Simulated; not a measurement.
A starting guess for ZrS₂:

```
CELL_PARAMETERS angstrom
      3.62499     0.00000     0.00000
     -1.81250     3.13933     0.00000
      0.00000     0.00000     5.84786
ATOMIC_POSITIONS crystal
  Zr 0.00000 0.00000 0.00000
  S  0.33333 0.66667 0.25200
  S  0.66667 0.33333 0.74800
```

What pressure and largest force component does plane-wave PAW LDA find here?

-3.2 GPa and 0.37 eV/Å.

Cell and atoms are relaxed under the start's symmetry. What changes?

The volume shrinks by 4.9 % and the energy changes by -9 meV/atom; space group P-3m1. Structure at the end of this first relaxation, on a coarse k-mesh:
```
CELL_PARAMETERS angstrom
      3.59656     0.00000     0.00000
     -1.79828     3.11471     0.00000
      0.00000     0.00000     5.65164
ATOMIC_POSITIONS crystal
  Zr 0.00000 0.00000 0.00000
  S  0.33333 0.66667 0.25669
  S  0.66667 0.33333 0.74331
```

The LDA relaxation kept the symmetry of its start. The run is not spin-polarised. A crystal of weakly bound layers computed without a dispersion correction: the cell and the soft elastic constants depend strongly on that.

Potentials: the later of the program's two PAW sets.
